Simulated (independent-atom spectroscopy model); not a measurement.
# X-ray reflectivity of Co / Si

Calculated: specular X-ray reflectivity by Parratt recursion with Névot-Croce roughness and Henke factors; no beam divergence or background; θ is the grazing angle of incidence, not 2θ. Photon energy 8047.8 eV; layers from the top.

```tsv
layer	density (g/cm³)	thickness (nm)	roughness of its top (nm)
Co	7.61	2.4	0.8
Si	2.33	substrate	0.18
```

```
θ (°)  log₁₀ R
  0.1    -0.04
 0.15    -0.07
  0.2    -0.12
 0.25    -0.63
  0.3    -0.93
 0.35    -1.14
  0.4    -1.30
 0.45    -1.45
  0.5    -1.58
 0.55    -1.71
  0.6    -1.83
 0.65    -1.94
  0.7    -2.06
 0.75    -2.17
  0.8    -2.29
 0.85    -2.40
  0.9    -2.52
 0.95    -2.63
    1    -2.75
 1.05    -2.88
  1.1    -3.00
 1.15    -3.13
  1.2    -3.26
 1.25    -3.39
  1.3    -3.53
 1.35    -3.67
  1.4    -3.81
 1.45    -3.94
  1.5    -4.08
 1.55    -4.21
  1.6    -4.33
 1.65    -4.43
  1.7    -4.52
 1.75    -4.59
  1.8    -4.64
 1.85    -4.68
  1.9    -4.72
 1.95    -4.74
    2    -4.77
 2.05    -4.79
  2.1    -4.81
 2.15    -4.84
  2.2    -4.87
 2.25    -4.90
  2.3    -4.93
 2.35    -4.97
  2.4    -5.01
 2.45    -5.05
  2.5    -5.09
 2.55    -5.13
  2.6    -5.17
 2.65    -5.21
  2.7    -5.25
 2.75    -5.29
  2.8    -5.33
 2.85    -5.37
  2.9    -5.41
 2.95    -5.45
    3    -5.49
 3.05    -5.53
```

The reflectivity stays below one half from 0.25° on. Away from its ends the grid shows no minima deeper than 0.02 in log₁₀ R, and log₁₀ R is -5.5 at 3.05°.
